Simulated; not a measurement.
## Two-dimensional GaAs, first-principles data

GaAs:
```yaml
crystal:
  lattice:
    - [4.04438, 0.00000, 0.00000]
    - [-2.02219, 3.50253, 0.00000]
    - [0.00000, 0.00000, 27.00000]
  atoms:
    - { symbol: Ga, position: [0.33333, 0.66667, 0.51071] }
    - { symbol: As, position: [0.66667, 0.33333, 0.48929] }
```
Free-standing layer in the xy plane with vacuum along z and no interaction between images.

Method: DFT-PBE with PAW potentials. Lattice and atoms are relaxed at this level; other levels are named.

### Structure

In-plane lattice: a = 4.044 Å
Distance between the outermost nuclei: 0.58 Å

### Electronic structure

Band gap: 1.11 eV (indirect)
Valence-band maximum: at K
Conduction-band minimum: at Γ
Ionisation potential (Kohn–Sham): 4.81 eV from the vacuum level above the layer (Ga side, +z), 5.56 eV from that below it (As side, −z)
Electron affinity (Kohn–Sham): 3.70 eV from the vacuum level above the layer (Ga side), 4.46 eV from that below it (As side)
Electron effective mass, in the valley at Γ: 0.067 mₑ
Hole effective mass, in the valley at K: 0.58 mₑ
Step of the vacuum level across the layer: 0.76 eV

Space group P3m1 (buckled honeycomb). The layer was typed in or built on a layer type; whether it exists free-standing was not checked. The PBE relaxation kept the symmetry of its start; whether a distortion lowers the energy is not shown. Spin–orbit coupling is left out wherever it is not named.

Potentials: the later of the program's two PAW sets.
